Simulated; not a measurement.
The computed numbers are results of LDA, scalar-relativistic (no spin polarisation) in a plane-wave PAW code at 420 eV, Γ-centred 10×10×10 mesh, 0.05 eV Gaussian smearing. The datasets are the program's generated set soft_2.

A crystal of composition XS, relaxed at this level of theory, gives this pattern between 10° and 80°.

Cu Kα1 powder pattern (kinematic, no thermal factors).
```
2θ (°)  relative intensity
 27.43                 100
 31.78                  97
 45.57                  73
 54.01                  52
 56.62                  26
 66.41                  12
 73.28                  22
 75.51                  35
```

Question: Which lattice and cell does the pattern come from?

Answer: Cubic, space group Fm-3m (No. 225), a = 5.626 Å, b = 5.626 Å, c = 5.626 Å, α = 90.00°, β = 90.00°, γ = 90.00°. The line positions fix the lattice at most, not the space group, and lines under 1 % of the strongest aren't listed; this is the group of the computed cell.

The calculation on XS, where X is one element, gave:

* Band gap: zero (metallic)
* Density of states at the Fermi level: 0.66 states/(eV·atom)
* f electrons (orthogonalised atomic orbitals): X 0.75
* Formation energy from the elements (0 K, uncorrected): -2.02 eV/atom

Sites: X on 4b, S on 4a.

Question: Which element is X?
A. Ac
B. Pa
C. Th
D. Ra

Answer: C. X is Th, so the compound is ThS.

The start was a prototype's sites filled with these elements; the Crystallography Open Database holds the compound in this structure.

For elements this heavy, spin–orbit coupling would shift levels and gaps; it isn't included here.

Cost: the LDA single point behind this (2 atoms in its input) took 4.1 s on 4 threads (processor not recorded). Command: `dft run input.yaml --threads 4 --pin off --max-ram 4096MiB --backend cpu --events-out ev --progress --plain --runs-dir out`. The program was a development build.
